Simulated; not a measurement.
## Y2Al and its competing phases

The calculation used DFT PBE, scalar-relativistic, plane waves, PAW. Settings: cutoff 420 eV, Γ-centred meshes spaced at most about 0.3 Å⁻¹, and about 0.25 Å⁻¹ or finer for metals (2π included), Gaussian smearing. No spin polarisation.

Formation energies are uncorrected and refer to the elements' standard structures at the same level.

These are static total energies at zero pressure.

The competitors are the elements and 5 reference phases of this chemical system (from databases or known types: Y2Al, Y3Al2, YAl, YAl2, YAl3), relaxed at the same level; other known phases may be missing.

The candidate was reached from: PtSe2 type (P-3m1).

```
CELL_PARAMETERS angstrom
3.59087 0.00000 0.00000
-1.79544 3.10979 0.00000
0.00000 0.00000 7.61265
ATOMIC_POSITIONS crystal
Y 0.33333 0.66667 0.29844
Y 0.66667 0.33333 0.70156
Al 0.00000 0.00000 0.00000
```

Question: Where does it stand against these competitors?

Answer: Not the lowest form: another structure of the same formula lies lower. Its formation energy is -0.100 eV/atom. The lowest competing phase at this composition is this:

```json
{"phase": "Y2Al", "space group": "Pnma (No. 62)", "source": "Materials Project", "share of atoms": "1.0000", "ΔE_f (eV/atom)": "-0.318"}
```

The candidate lies 0.22 eV/atom above this phase. The candidate matches no cell in the subsets of the Crystallography Open Database and the Materials Project at hand. A phase this far over the hull is unlikely to be made. It has the cadmium iodide type.
